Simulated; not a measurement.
According to r²SCAN+D4 (plane waves, PAW), Ti in the hexagonal phase (P6/mmm; Ti on 1a, Ti on 2d) relaxes to a = 4.561 Å, c = 2.820 Å.

Electronic character: metallic (no gap).

This is a known high-pressure phase of the composition, computed here at zero pressure and temperature. The r²SCAN+D4 relaxation kept the symmetry of its start; whether a distortion lowers the energy is not shown. The run is not spin-polarised. The pairwise dispersion correction was not fitted to metals. Axis ratios of metals converge slowly with the k-mesh, so a and c are less sure than the volume.

Potentials: the earlier of the program's two PAW sets. The files were generated under PBE; for other functionals the program regenerates the frozen cores, and for LDA and PBEsol the local potential too.
